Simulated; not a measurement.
Na$_{4}$CoO$_{3}$:
```
CELL_PARAMETERS angstrom
      5.44846     2.85149     0.00000
     -5.44846     2.85149     0.00000
     -3.32130     0.00000     7.41566
ATOMIC_POSITIONS crystal
  Na 0.92531 0.75849 0.06540
  Na 0.24151 0.07469 0.56540
  Na 0.64569 0.67101 0.38496
  Na 0.32899 0.35431 0.88496
  Na 0.09615 0.56802 0.47156
  Na 0.43198 0.90385 0.97156
  Na 0.89516 0.52260 0.78792
  Na 0.47740 0.10484 0.28792
  Co 0.00996 0.29166 0.18717
  Co 0.70834 0.99004 0.68717
  O  0.68435 0.30331 0.54641
  O  0.69669 0.31565 0.04641
  O  0.35899 0.74542 0.72786
  O  0.25458 0.64101 0.22786
  O  0.01176 0.97189 0.77372
  O  0.02811 0.98824 0.27372
```
The run started spin-polarised and ended ferromagnetic.

Relaxed with r²SCAN. Special points in fractions of this cell's reciprocal vectors: Γ (0.000, 0.000, 0.000); C (0.332, 0.332, 0.000); C2 (-0.332, 0.668, 0.000); Y2 (-0.500, 0.500, 0.000); M2 (-0.500, 0.500, 0.500); D (-0.287, 0.713, 0.500); D2 (0.287, 0.287, 0.500); A (0.000, 0.000, 0.500); L2 (0.000, 0.500, 0.500); V2 (0.000, 0.500, 0.000).

**Question.** List the band energies nearest the valence-band maximum at these points for r²SCAN in a plane-wave PAW code.

**Answer.** In eV from the valence-band maximum; about four levels below and three above (degenerate sets whole), none deeper than 8.9 eV; points with the same levels are listed once.

```tsv
k	below	above
Γ ↑	-0.91 -0.90 -0.63 -0.59	0.95 2.92 4.08
C ↑	-1.11 -1.04 -0.63 -0.56	2.82 3.36 3.45
Y2 ↑	-1.13 -1.08 -0.57 -0.52	2.61 3.17 3.47
M2 ↑	-1.10 -1.10 -0.55 -0.55	2.57 2.57 4.44 4.44
D ↑	-1.07 -1.07 -0.63 -0.63	3.11 3.11 3.52 3.52
A ↑	-0.89 -0.89 -0.64 -0.64	1.94 1.94 4.41 4.41
L2 ↑	-1.16 -0.93 -0.72 -0.57	2.90 3.18 3.30
V2 ↑	-1.21 -0.95 -0.66 -0.62	2.69 3.06 3.43
Γ ↓	-1.23 -0.52 -0.04 0.00	1.53 1.83 1.86
C ↓	-1.02 -0.53 -0.06 -0.02	1.83 1.88 1.93
Y2 ↓	-0.98 -0.52 -0.08 -0.03	1.83 1.87 1.95
M2 ↓	-0.74 -0.74 -0.05 -0.05	1.83 1.83 1.99 1.99
D ↓	-0.78 -0.78 -0.03 -0.03	1.83 1.83 1.97 1.97
A ↓	-0.78 -0.78 -0.02 -0.02	1.83 1.83 1.93 1.93
L2 ↓	-0.83 -0.73 -0.05 -0.01	1.80 1.88 1.92
V2 ↓	-1.06 -0.53 -0.04 0.00	1.81 1.89 1.92
```

Space group Cc. The workflow started from a Materials Project entry (that database holds measured and hypothetical structures alike); the Crystallography Open Database files this formula in space group No. 9, but the cells were not matched. Whether it is the stable phase at ambient conditions was not checked. The cell was relaxed with r²SCAN under the symmetry of its start; whether a distortion lowers the energy is not shown. The final state is ferromagnetic, the only order run, not a proven ground state. The program gave a warning on the electronic state, which may not be the lowest. No Hubbard U is applied.

Potentials: the later of the program's two PAW sets.
